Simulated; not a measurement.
Ge in a hypothetical structure, not diamond (space group Fd-3m, No. 227; Ge on 16d, a network of corner-sharing tetrahedra), at seven volumes, DFT-r²SCAN with PAW potentials, scaled uniformly. One row is withheld.

```tsv
V (Å³/atom)	P (GPa)
23.967	5.80
24.757	3.53
25.547	1.62
26.337	0.00
27.127	-1.37
27.917	-2.53
28.707	?
```

### Question
Fit the shown pressures and predict the withheld one.

### Answer
P = (3/2)B₀(x^(7/2) − x^(5/2))[1 + (3/4)(B′ − 4)(x − 1)] with x = (V₀/V)^(2/3). Least squares on the six rows gives V₀ = 26.337 Å³/atom, B₀ = 49.6 GPa, B′ = 4.56. At V = 28.707, x = 0.9442 and P = -3.51 GPa. The run itself gave -3.51 GPa.

The workflow started from an entry of the Crystallography Open Database (COD). The atoms were run on 16d, not on the 8a sites of diamond-type germanium, so these values don't describe a known phase of germanium. The cell was relaxed with r²SCAN under the symmetry of its start; of distortions, only those at the zone centre were tested, and some modes there are weakly imaginary. The volume moved by 134 % from the start of the relaxation.

Potentials: the later of the program's two PAW sets.
